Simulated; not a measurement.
MgCl₂:
```
CELL_PARAMETERS angstrom
      1.83772     1.06101     6.78160
     -1.83772     1.06101     6.78160
      0.00000    -2.12202     6.78160
ATOMIC_POSITIONS crystal
  Mg 0.00000 0.00000 0.00000
  Cl 0.26588 0.26588 0.26588
  Cl 0.73412 0.73412 0.73412
```

Relaxed with PBE. Special points in fractions of this cell's reciprocal vectors: Γ (0.000, 0.000, 0.000); T (0.500, 0.500, 0.500); H2 (0.817, 0.183, 0.500); H0 (0.500, -0.183, 0.183); L (0.500, 0.000, 0.000); S0 (0.341, -0.341, 0.000); S2 (0.659, 0.000, 0.341); F (0.500, 0.000, 0.500).

### Question
List the band energies nearest the valence-band maximum at these points for the unnamed program at the PBE level (PAW).

### Answer
In eV from the valence-band maximum; about four levels below and three above (degenerate sets whole), none deeper than 8.9 eV; points with the same levels are listed once.

```tsv
k	below	above
Γ	-0.42 -0.42 -0.06 -0.04 -0.04	5.66 7.28 9.86
T	-0.41 -0.41 -0.05 -0.05	6.41 7.16 9.15
H2	-2.09 -1.40 -0.46 -0.41	7.85 9.19 9.53
L	-1.05 -0.93 -0.49 -0.39	6.98 8.29 9.00
S0	-2.14 -2.14 -1.42 -0.45 -0.42	7.85 9.31 9.53
F	-1.07 -0.87 -0.37 -0.32	6.76 7.81 8.39
```

Space group R-3m. The workflow started from a Materials Project entry (that database holds measured and hypothetical structures alike); the Crystallography Open Database files this formula in space group No. 166, but the cells were not matched. Its standing as an ambient phase is unchecked. The PBE relaxation kept the symmetry of its start; its stability against distortions is not shown here. The volume lies over 15 % above that of the usual cell of this phase: another minimum, or an error of the functional. A crystal of weakly bound layers computed without a dispersion correction: the cell and the soft elastic constants depend strongly on that.

Potentials: the later of the program's two PAW sets.
